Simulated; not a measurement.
A: Sc (hcp, Mg type), a = b = 3.3295 Å, c = 5.1919 Å, α = β = 90.00°, γ = 120.00°
B: VBiO₄ (scheelite type, space group I4_1/a), a = 5.1214 Å, b = 5.1214 Å, c = 11.6213 Å, α = 90.00°, β = 90.00°, γ = 90.00°
C: InP (wurtzite), a = 4.1690 Å, b = 4.1690 Å, c = 6.8456 Å, α = 90.00°, β = 90.00°, γ = 120.00°
D: BP (wurtzite), a = 3.191 Å, b = 3.191 Å, c = 5.296 Å, α = 90.00°, β = 90.00°, γ = 120.00°

Scan: energy against volume (even scaling of the relaxed cell, symmetry kept). One method and one kind of scan serve all of them; meshes and ranges differ. All were relaxed with their symmetry unable to fall. InP was placed on the wurtzite prototype, a metastable form known from nanowires; the measured ambient cells at hand have space group No. 216. Sc is run without spin polarisation. Spin-orbit coupling is left out. This is one of several known forms of VBiO4; the measured ambient cells at hand have space group No. 15 or 60. This structure of BP comes from the Materials Project and wasn't matched to a measured cell, so whether it has been observed is unchecked; the measured ambient cells at hand have space group No. 216. VBiO4 is run without spin polarisation.

Task: Put the candidates in order of bulk modulus at fixed cell shape (fitted), highest first, for r2SCAN (plane waves to 500 eV, PAW, scalar-relativistic).

Result: D (170 GPa), B (141 GPa), C (67.7 GPa), A (55.2 GPa)

(A scan under strain: stresses follow from slopes of the energy per volume, elastic moduli from its curvatures.)
